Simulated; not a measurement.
## BeTe4: a first pass over candidate cells

All numbers below come from DFT PBE, scalar-relativistic, plane waves, PAW. Each cell gets a short relaxation within its symmetry: 420 eV, a coarse mesh through Γ, smearing of 0.2 eV, at most 16 steps to 0.08 eV/Å and 0.8 GPa. No spin polarisation. Energies are free energies per atom, good to about 0.1 eV/atom between metallic cells, end volumes are rough, and groups of ends are read at 0.1 Å.

The candidates are structure types from databases with the species swapped, cells proposed by chemical analogy and random cells on Wyckoff sites, with guessed sizes.

| # | made from | sites | V start (Å³/atom) |
| --- | --- | --- | --- |
| 1 | random sites (Pm-3m) | Be 1a; Te 1b, 3d | 27.7 |
| 2 | random sites (P-62c) | Be 2b; Te 6h, 2c | 35.3 |
| 3 | MnGa4 cell (Im-3m) | Be 2a; Te 8c | 28.5 |
| 4 | proposed by analogy (P-4m2) | Be 1a; Te 2g, 1c, 1d | 27.7 |
| 5 | random sites (P6/mmm) | Be 1b; Te 3f, 1a | 29.1 |
| 6 | random sites (Immm) | Be 2d; Te 4j, 4i | 32.5 |
| 7 | AlAu4 cell (C2/m) | Be 2a; Te 4i, 4i | 27.4 |
| 8 | random sites (R-3m) | Be 6c; Te 18h, 3b, 3a | 35.8 |
| 9 | random sites (P3m1) | Be 1a; Te 3d, 1c | 27.9 |
| 10 | LaAl4 cell (Immm) | Be 2a; Te 4i, 4j | 32.9 |
| 11 | random sites (Amm2) | Be 2b; Te 4e, 2b, 2a | 29.4 |
| 12 | random sites (P-1) | Be 1b; Te 1g, 1d, 2i | 27.8 |
| 13 | random sites (R-3m) | Be 3a; Te 9e, 3b | 33.0 |
| 14 | proposed by analogy (I-43m) | Be 2a; Te 8c | 27.7 |
| 15 | OsCl4 cell (Cmmm) | Be 2a; Te 4j, 4g | 26.3 |
| 16 | random sites (Cmcm) | Be 4b; Te 4c, 8g, 4a | 30.7 |
| 17 | La4Mg cell (I4/mmm) | Be 2a; Te 4e, 4e | 35.8 |
| 18 | CrB4 cell (Pnnm) | Be 2a; Te 4g, 4g | 25.0 |
| 19 | random sites (C2/m) | Be 2b; Te 4h, 4g | 32.7 |
| 20 | random sites (P-1) | Be 1e; Te 1d, 1h, 2i | 30.0 |
| 21 | random sites (Cmmm) | Be 2b; Te 4f, 4l | 31.9 |
| 22 | random sites (R3) | Be 3a; Te 9b, 3a | 29.1 |
| 23 | ZnAu4 cell (R-3m) | Be 3a; Te 6c, 6c | 26.9 |
| 24 | random sites (P6_3/mmc) | Be 2a; Te 6h, 2c | 34.2 |
| 25 | proposed by analogy (C2) | Be 2a; Te 4c, 4c | 27.7 |
| 26 | SnI4 cell (P-43m) | Be 1a; Te 4e | 35.7 |
| 27 | proposed by analogy (R3m) | Be 3a; Te 3a, 3a, 3a, 3a | 27.7 |

Problem. What does the screen give?

Solution. The lowest end has space group R3m (No. 160) and 29.8 Å³/atom; only candidate 27 reaches it. The lowest start before relaxing, candidate 27, is that one. 1 other end lies within 0.1 eV/atom of it, so the top isn't resolved yet.

```
 #  E start (eV/atom)  E end (eV/atom)  end group  V end (Å³/atom)       finished  same end as
27               0.13             0.00        R3m             29.8            yes            -
25               0.30             0.06         C2             29.6            yes            -
 7               0.53             0.11       C2/m             27.9            yes            -
22               0.54             0.13         R3             39.8            yes            -
20               0.96             0.14        P-1             34.5            yes            -
 6               0.47             0.19     I4/mmm             35.2            yes            -
 4               0.30             0.21      P-4m2             30.9            yes            -
12               0.77             0.21        P-1             29.6            yes            -
24               0.71             0.24   P6_3/mmc             43.7            yes            -
23               0.60             0.24       R-3m             26.1            yes            -
15               0.37             0.25       Cmmm             25.8            yes            -
 2               0.92             0.25      P-62c             40.6            yes            -
14               0.27             0.26      I-43m             29.5            yes            -
19               0.74             0.29       C2/m             33.4            yes            -
18               1.50             0.30       Pnnm             28.7  stopped early            -
 3               0.35             0.35      Im-3m             28.5            yes            -
 1               0.38             0.35      Pm-3m             25.5            yes            -
26               0.48             0.36      P-43m             28.4            yes            -
16               0.64             0.37       Cmcm             30.1  stopped early            -
11               3.03             0.40       Amm2             46.1            yes            -
 8               1.12             0.42       R-3m             39.6            yes            -
17               1.00             0.42     I4/mmm             25.8            yes            -
10               1.07             0.43       Immm             27.7  stopped early            -
21               3.14             0.49       Cmmm             46.4  stopped early            -
 9               7.79             0.61       P3m1             40.4            yes            -
 5               3.74             0.68     P6/mmm             35.0            yes            -
13               1.00             0.88       R-3m             38.5            yes            -
```

Energies count from the lowest end; groups are read at 0.1 Å. Cells stopped early, at the step cap or the time limit, are upper bounds. Ends are matched loosely, so a merged end can be a slightly distorted copy, and ends listed apart can be strained forms of one structure.

No dispersion correction is applied, so the spacing and binding between layers, chains or molecules are poorly described (R3m, C2/m, R3), and this can change margins and order among such cells. Spin–orbit coupling, which can matter for Te, is left out. The runs shown took about 41 CPU minutes on Intel(R) Xeon(R) Processor @ 2.70GHz, a shared host. Some candidate types were left out of the draw beforehand, so a known form may be missing.
